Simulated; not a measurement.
## Is this CuI3 stable against decomposition?

Method: DFT PBE, scalar-relativistic, plane waves, PAW. All cells share a 420 eV cutoff and Γ-centred k meshes spaced about 0.3 Å⁻¹ or finer (0.25 for metals, 2π included). No spin polarisation.

Formation energies are uncorrected and refer to the elements' standard structures at the same level.

These are static total energies at zero pressure. Weakly bound directions are ill-defined at this level, which has no dispersion term (CuI3 P-4m2, CuI P-3m1). Spin–orbit coupling, which can matter for I, is left out. No Hubbard U is applied to the 3d shell of Cu. The reference form of I is held partly by dispersion forces, which this level lacks.

The competitors are the elements and 4 reference phases of this chemical system (from databases or known types: Cu13I15, Cu16I19, CuI, CuI2), relaxed at the same level; other known phases may be missing.

The candidate was reached from: InHg3 type (C222), changed on relaxing.

```cif
data_structure
_symmetry_space_group_name_H-M 'P-4m2'
_symmetry_Int_Tables_number 115
_cell_length_a 3.6733
_cell_length_b 3.6733
_cell_length_c 12.5156
_cell_angle_alpha 90.000
_cell_angle_beta 90.000
_cell_angle_gamma 90.000
_cell_volume 168.88
loop_
_atom_site_label
_atom_site_type_symbol
_atom_site_symmetry_multiplicity
_atom_site_Wyckoff_symbol
_atom_site_fract_x
_atom_site_fract_y
_atom_site_fract_z
_atom_site_occupancy
Cu1 Cu 1 c 0.50000 0.50000 0.50000 1
I1 I 1 a 0.00000 0.00000 0.00000 1
I2 I 2 g 0.00000 0.50000 0.64117 1
```

Question: Is it stable, and against what?

Answer: Not stable. Its formation energy is 0.034 eV/atom. The lowest competing mixture at this composition is this:

| phase | space group | source | share of atoms | ΔE_f (eV/atom) |
| --- | --- | --- | --- | --- |
| I | - | element | 0.5000 | -0.0001 |
| CuI | P-3m1 (No. 164) | Materials Project | 0.5000 | -0.150 |

The lowest database cell of I (-0.0001) lies slightly below the reference, hence the non-zero entry.

The mixture lies at -0.075 eV/atom, and the candidate lies 109 meV/atom above it. The candidate matches no cell in the subsets of the Crystallography Open Database and the Materials Project at hand. It is metastable at best. Phonons aren't part of this comparison.
